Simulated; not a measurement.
Input and command of a calculation (plane waves; scalar-relativistic PAW potentials unless the input names others):

```yaml
crystal:
  lattice:
    - [4.2919530946, 0.0, 0.0]
    - [0.0, 4.2919530946, 0.0]
    - [0.0, 0.0, 6.837732366]
  atoms:
    - { symbol: K, position: [0.5, 0.5, 0.5] }
    - { symbol: Li, position: [0.0, 0.0, 0.0] }
    - { symbol: I, position: [0.5, 0.5, 0.0] }
    - { symbol: F, position: [0.0, 0.0, 0.5] }
basis:
  ecutwfc: 420
kpoints:
  mp_grid: { grid: [1, 1, 1] }
hamiltonian:
  xc: pbe
scf:
  occupations: { method: gaussian, width: 0.02 }
  max_iter: 60
output:
  forces: true
  eigenvalues: true
  stress: true
```

```bash
dft run input.yaml --threads 1 --pin off --max-ram 1331MiB --backend cpu --events-out ev --progress --plain --runs-dir out
```

Abridged log:
```
Pseudopotentials: kind: paw
Pseudopotential: K, paw, valence charge 9, recommended cutoff 420 eV (normal)
Pseudopotential: Li, paw, valence charge 3, recommended cutoff 420 eV (normal)
Pseudopotential: I, paw, valence charge 17, recommended cutoff 420 eV (normal)
Pseudopotential: F, paw, valence charge 7, recommended cutoff 420 eV (normal)
Functional definition: PBE
Crystal: 4 atoms, lattice volume = 125.957 Å³
Basis set: ecut = 420 eV, 2471 PW (Γ), exchange–correlation on 60×60×96 points (8 copies of the dense FFT grid, shifted against one another)
Bands: 22, of which v1, the nominal top of the filled ones, is band 18 counted from 1 (17 counted from 0)
Symmetry: 16 space group operations
Space group: P4/mmm (ITA 123), of the structure as read, at distance tolerance 5.0e-5 Å
k-points: 1
Initial density: superposition of atomic densities (neutral atoms: chi_scale 0, normalization atom), corrected by the library's trained network
Initial wavefunctions: pseudopotential atomic-orbital guess
Functional: x = pbe(κ = 0.804, μ = 0.21951497), c = pbe(β = 0.06672455)
SCF iter   1: F=—  HF=-10065.083316 eV  |F-HF|=—  |Δ(HF+E_count)|=         —  Δρ=1.41e-2  dr2=2.92e-1  ethr=1.77e-3  ⟨swp⟩=7.0  Hψ=102  notcnv=0
SCF iter   2: F=—  HF=-10065.057403 eV  |F-HF|=—  |Δ(HF+E_count)|=   2.59e-2  Δρ=7.69e-3  dr2=6.65e-2  ethr=8.11e-4  ⟨swp⟩=2.0  Hψ=45  notcnv=0
SCF iter   3: F=—  HF=-10065.070639 eV  |F-HF|=—  |Δ(HF+E_count)|=   1.32e-2  Δρ=3.50e-3  dr2=1.85e-2  ethr=1.85e-4  ⟨swp⟩=2.0  Hψ=38  notcnv=0
SCF iter   4: F=—  HF=-10065.075086 eV  |F-HF|=—  |Δ(HF+E_count)|=   4.45e-3  Δρ=7.31e-4  dr2=7.92e-4  ethr=5.14e-5  ⟨swp⟩=3.0  Hψ=42  notcnv=0
SCF iter   5: F=—  HF=-10065.075436 eV  |F-HF|=—  |Δ(HF+E_count)|=   3.51e-4  Δρ=1.71e-4  dr2=6.64e-5  ethr=2.20e-6  ⟨swp⟩=2.0  Hψ=32  notcnv=0
SCF iter   6: F=—  HF=-10065.075472 eV  |F-HF|=—  |Δ(HF+E_count)|=   3.59e-5  Δρ=3.53e-5  dr2=2.90e-6  ethr=1.85e-7  ⟨swp⟩=3.0  Hψ=40  notcnv=0
SCF iter   7: F=—  HF=-10065.075475 eV  |F-HF|=—  |Δ(HF+E_count)|=   2.90e-6  Δρ=8.74e-6  dr2=1.99e-7  ethr=8.04e-9  ⟨swp⟩=2.0  Hψ=27  notcnv=0
SCF iter   8: F=-10065.075475 eV  HF=-10065.075475 eV  |F-HF|=2.70e-9  |Δ(HF+E_count)|=   1.53e-7  Δρ=1.82e-6  dr2=8.71e-9  ethr=2.78e-10  ⟨swp⟩=7.0  Hψ=95  notcnv=0
SCF 1 converged in 8 iterations: F = -10065.075475 eV  dr2 = 8.71e-9
SCF converged after 8 iterations
Free energy (F): -10065.075475 eV
Harris-Foulkes:  -10065.075475 eV  (|F-HF|=2.70e-9)
Internal energy: -10065.075475 eV  (E = F + TS)
E sigma→0 (E₀):  -10065.075475 eV
Fermi energy:    3.149552 eV
--- Forces (eV/Å), atoms counted from 1 ---
  atom   1  K      0.00000000     0.00000000     0.00000000
  atom   2  Li     0.00000000     0.00000000     0.00000000
  atom   3  I      0.00000000     0.00000000     0.00000000
  atom   4  F      0.00000000     0.00000000     0.00000000
--- Stress (GPa, compression-positive) ---
        3.460009       0.000000       0.000000
        0.000000       3.460009       0.000000
        0.000000       0.000000       3.400740
  P = ⅓ Tr σ = 3.4403 GPa (34.403 kbar)
```

Task: What should be changed?

Result: The fault is one k-point for a small cell (kpoints.mp_grid.grid: [6, 6, 4] → [1, 1, 1], the first being the value of the sound run). Setting it back cures it. The run converged all the same, with an energy at zero smearing 739 meV/atom above the reference's, pressure 3.44 GPa, largest force 0.000 eV/Å, gap on the mesh 3.40 eV, so convergence alone doesn't show that an input is right. A reference run from the same start on usual settings converged with pressure -2.27 GPa, largest force 0.000 eV/Å, gap on the mesh 3.81 eV.

Of two timed runs behind this (inputs of 4 atoms), the shorter took 2.2 s of wall time and the longer 10 s, on one thread (processor not recorded). For example: PBE single point, 10 s. The program was a development build.
